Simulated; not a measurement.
ZrGe₂:
```xyz
6
Lattice="1.9232 -7.5659 0.0000 1.9232 7.5659 0.0000 0.0000 0.0000 3.8092" Properties=species:S:1:pos:R:3 pbc="T T T"
Zr     1.9232     5.9818     2.8569
Zr     1.9232    -5.9818     0.9523
Ge     1.9232     0.9011     2.8569
Ge     1.9232    -0.9011     0.9523
Ge     1.9232     3.7790     0.9523
Ge     1.9232    -3.7790     2.8569
```

Relaxed with PBE. Special points in fractions of this cell's reciprocal vectors: Γ (0.000, 0.000, 0.000); Y (-0.500, 0.500, 0.000); C0 (-0.266, 0.734, 0.000); Σ0 (0.266, 0.266, 0.000); Z (0.000, 0.000, 0.500); A0 (0.266, 0.266, 0.500); E0 (-0.266, 0.734, 0.500); T (-0.500, 0.500, 0.500); S (0.000, 0.500, 0.000); R (0.000, 0.500, 0.500).

Question: List the band energies nearest the Fermi level at these points for plane-wave PAW PBE.

Answer: In eV from the Fermi level; about four levels below and three above (degenerate sets whole), none deeper than 8.9 eV; points with the same levels are listed once.

```
k                     below                above
--  -----------------------  -------------------
Γ   -2.08 -2.00 -1.98 -0.31       1.17 1.39 1.46
Y   -2.13 -1.74 -1.37 -0.12       1.14 1.14 1.43
C0  -1.30 -0.63 -0.34 -0.02       0.90 1.11 1.93
Z   -2.33 -2.33 -1.61 -1.61  0.07 0.07 0.36 0.36
A0  -3.05 -3.05 -2.18 -2.18  2.01 2.01 2.55 2.55
T   -0.57 -0.57 -0.07 -0.07  2.16 2.16 2.68 2.68
S   -1.40 -0.55 -0.30 -0.12       0.60 1.12 2.04
R   -3.03 -3.03 -2.18 -2.18  2.05 2.05 2.59 2.59
```

Space group Cmcm. The workflow started from a Materials Project entry (that database holds measured and hypothetical structures alike); the Crystallography Open Database files this formula in space group No. 63, but the cells were not matched. Whether it is the stable phase at ambient conditions was not checked. The PBE relaxation kept the symmetry of its start; its stability against distortions is not shown here. The run is not spin-polarised. Scalar-relativistic: spin–orbit coupling is off unless named, which matters more the heavier the elements.

Potentials: the later of the program's two PAW sets.
